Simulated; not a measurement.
# K3Sb2Au3, a database entry at a rescaled volume

```xyz
8
Lattice="3.0867 1.7821 7.1448 -3.0867 1.7821 7.1448 0.0000 -3.5642 7.1448" Properties=species:S:1:pos:R:3 pbc="T T T"
K     0.0000    0.0000   10.7172
Au    0.0000    1.7821    7.1448
Au   -1.5433   -0.8910    7.1448
Au    1.5433   -0.8910    7.1448
Sb    0.0000    0.0000    5.1936
Sb    0.0000    0.0000   16.2409
K     0.0000    0.0000    1.7298
K     0.0000    0.0000   19.7047
```

Level: PBE, no spin polarisation; 420 eV; 5×5×5 Γ-centred mesh; fermi-dirac occupations (width 0.0116 eV); the program, fixed geometry.

Q: Is the cell too large or too small?

A: The pressure is 3.1 GPa (compression positive), so with the atoms held at these fractions the cell would first expand; the forces are large, so a full relaxation may end otherwise.

Q: What is the formation energy?

A: -0.45 eV an atom against the elements' usual phases (free molecules for gases, crystals otherwise, with no correction for O₂ or N₂), so it is bound against them; other compounds may still compete. Relaxing would lower it.

Q: Where is the largest force?

A: The largest is on Sb5 (and as large on other atoms): 0.93 eV/Å, components (0.00, 0.00, -0.93). It makes 138° with the line to a nearest neighbour, Au2 at 2.64 Å, pointing away from it.

Q: What is the band gap?

A: The gap is 0.97 eV, indirect (the least direct gap found is 1.01 eV).

Q: Describe some of the short contacts.

A: Au–Sb at 2.64 Å: least valence density 0.47 e/Å³ and ELF 0.44 there. Au–Au at 3.09 Å: least valence density 0.22 e/Å³ and ELF 0.19 there. K–K at 3.46 Å: least valence density 0.02 e/Å³ and ELF 0.01 there, so no covalent bond. Both are smooth PAW fields, read partly inside the augmentation spheres.

Origin: a database entry at a rescaled volume. Caveats: no spin-orbit coupling, which can shift this gap by tenths of an eV.

Timing: the run behind this (8 atoms in its input) took 1.7 min of wall time on one thread (processor not recorded). The program was a development build.
